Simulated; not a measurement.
AlGa$_{3}$As$_{4}$ in space group P-4m2 (No. 115; Pearson symbol tP8) at seven volumes, PBEsol (plane waves, PAW), shape and atoms relaxed at each. One row is withheld.

| V (Å³/atom) | P (GPa) | gap on the k-mesh (eV) |
|---|---|---|
| 20.665 | 8.18 | 1.17 |
| 21.346 | 4.99 | 1.16 |
| 22.027 | 2.29 | 0.95 |
| 22.709 | 0.00 | 0.74 |
| 23.390 | -1.94 | 0.53 |
| 24.071 | -3.57 | 0.34 |
| 24.752 | ? | ? |

### Question
Fit the shown pressures and predict the withheld one.

### Answer
Third-order Birch–Murnaghan: P = (3/2)B₀(x^(7/2) − x^(5/2))[1 + (3/4)(B′ − 4)(x − 1)] with x = (V₀/V)^(2/3). Least squares on the six rows gives V₀ = 22.709 Å³/atom, B₀ = 70.00 GPa, B′ = 4.53. At V = 24.752, x = 0.9442 and P = -4.96 GPa. The run itself gave -4.95 GPa.

### Question
Do the same for the gap.

### Answer
A parabola in y = ln(V/V₀) gives E_g = 0.77 + (-6.6)y + (-21)y² eV; at y = 0.0861 that is 0.05 eV. The run gave 0.15 eV, so one smooth curve does not hold; the edges may move to other bands or points.

The start of the workflow was typed in or built on a structure type; neither database checked (COD, Materials Project) lists it. Whether it is the stable phase at ambient conditions was not checked. The PBEsol relaxation kept the symmetry of its start; whether a distortion lowers the energy is not shown. Scalar-relativistic: spin–orbit coupling is off unless named, which matters more the heavier the elements.

Potentials: the earlier of the program's two PAW sets. The files were generated under PBE; for other functionals the program regenerates the frozen cores, and for LDA and PBEsol the local potential too.
